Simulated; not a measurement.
A structure of CdTe relaxed with PBEsol (plane waves to 420 eV, PAW, scalar-relativistic); single points at other levels follow on the same geometry (PAW; HSE06 at 420 eV on a 6×6×4 k-mesh; no spin-orbit coupling). Space group P6₃mc (No. 186).

```cif
data_Cd2Te2
_chemical_formula_sum 'Cd2 Te2'
_space_group_name_H-M_alt 'P63mc'
_space_group_IT_number 186
_space_group_name_Hall 'P 6c -2c'
_cell_length_a 4.58241
_cell_length_b 4.58241
_cell_length_c 7.51531
_cell_angle_alpha 90.000
_cell_angle_beta 90.000
_cell_angle_gamma 120.000
loop_
_atom_site_label
_atom_site_type_symbol
_atom_site_symmetry_multiplicity
_atom_site_Wyckoff_symbol
_atom_site_fract_x
_atom_site_fract_y
_atom_site_fract_z
_atom_site_occupancy
Cd1 Cd 2 b 0.33333 0.66667 0.49983 1
Te1 Te 2 b 0.33333 0.66667 0.12537 1
```

```tsv
level	gap (eV)	kind	conduction minimum
PBEsol	0.69	direct	Γ
HSE06	…	–	…
```

### Question
What belongs in the gaps?

### Answer

- HSE06, gap (eV): 1.66
- HSE06, conduction minimum: Γ

No spin polarisation in the result.

The run could not lose the symmetry of its start.

The first start was generated by placing the elements on the sites of a structure type. Materials Project lists a structure of CdTe in the same space group, P6₃mc (No. 186); the sites were not compared with it, nor with measured phases. Known forms of CdTe include space group No. 216.
